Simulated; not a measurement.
# Polymorphs of Bi

8 relaxations of Bi ended in 4 distinct structures. Level of theory: PBEsol (plane waves to 420 eV, PAW, scalar-relativistic).

```csv
#,space group,Pearson,type,E − E(lowest) (eV/atom),V (Å³/atom),coordination,runs ending here
1,C2/m (nearly Imma),mS4,–,0.00,32.37,–,1
2,Im-3m,cI2,bcc (W type),0.06,30.07,Bi 8 (cubic)+6,1
3,P6₃/mmc,hP2,hcp (Mg type),0.07,30.07,Bi 12 (anticuboctahedral),3
4,Fm-3m,cF4,fcc (Cu type),0.12,30.19,Bi 12 (cuboctahedral),3
```

Coordination numbers (neighbours up to the widest gap in distance over summed covalent radii, below 1.35; n+m marks a second, longer set). All are gapless at this level. C2/m (nearly Imma), mS4 is the lowest of the structures calculated here.

This lowest calculated form of Bi has the monoclinic space group C2/m (No. 12), Pearson symbol mS4. Cell: a = 7.084 Å, b = 6.190 Å, c = 3.315 Å, α = 90.00°, β = 117.02°, γ = 90.00°. Bi on 4i sees 6 Bi at 3.224–3.315 Å. (Neighbours: up to the widest gap in distance over summed covalent radii, below 1.35, at either atom.)
(The calculation used a cell of 2 atoms; values per cell refer to that cell.)

Each run could gain symmetry but not lose that of its start, so entries can be saddle points. The stable form of Bi at ambient conditions is rhombohedral (R-3m, No. 166). That form is not among the structures calculated here, so the energies are not relative to the ground state. Spin–orbit coupling, which is strong in Bi, is left out and can shift the energy differences. The C2/m cell is from a database; the hcp, bcc and fcc cells were made by putting Bi in the place of other elements. C2/m and bcc are the structure types of known high-pressure phases of Bi; hcp and fcc are hypothetical forms here. Energies are at zero temperature and pressure, without zero-point motion. Each cell has its own k-point mesh; energy differences are given only to the digits this allows. No spin polarisation in the result.
